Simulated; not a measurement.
MgGeP2: what symmetry allows forces and stress to be

```
Mg Ge P
1.0
     3.74625   -0.12637   -0.03772
    -0.12637    3.74625    0.03772
    -0.05783    0.05783    6.27560
Mg Ge P
1 1 2
Direct
  0.99271 0.99271 0.00000
  0.48924 0.48924 0.50000
  0.01466 0.50339 0.26304
  0.50339 0.01466 0.73696
```

The calculation used DFT PBEsol, scalar-relativistic, plane waves, PAW.

Settings: cutoff 420 eV, Γ-centred mesh 10×10×6 on the computed 4-atom cell, Gaussian smearing of 0.05 eV; no spin polarisation.

This distorted cell has space group C2, with 2 operations.

Q: Without a calculation: in which directions can each atom feel a force?

A: A force must be left unchanged by every operation that keeps its atom in place, so it lies in the space that those operations leave fixed. Atoms that the group maps onto each other feel forces of one size.
```tsv
atom	site symmetry	operations at the site	equivalent to atom	allowed force (Cartesian)
Mg1	2	2	1	along (0.71, 0.71, 0.00)
Ge2	2	2	2	along (0.71, 0.71, 0.00)
P3	1	1	3	any direction
P4	1	1	3	any direction
```

That leaves 5 independent force components of 12, tied by 1 condition that the forces sum to zero, so 4 remain. A relaxation in this cell that keeps the symmetry moves the atoms in these directions alone.

Q: And the stress tensor?

A: It must be invariant under the point group, which leaves 4 independent components: xx = yy. Further linear relations between components hold in this frame.

Q: Do the computed values obey this?

A: Yes. Forces (eV/Å):
```
Mg1  0.372  0.372  0.000
Ge2  0.793  0.793  0.000
P3  -0.803 -0.362  0.750
P4  -0.362 -0.803 -0.750
```

Stress (GPa, compression positive, xx yy zz yz xz xy): 1.46 1.46 -5.18 -2.96 2.96 0.13. The program imposes the same operations on density, forces and stress, so this confirms the analysis and is no independent test of the calculation.

Run time: the PBEsol single point behind this (4 atoms in its input) took 18 s of wall time on one thread (processor not recorded). The program was a development build.
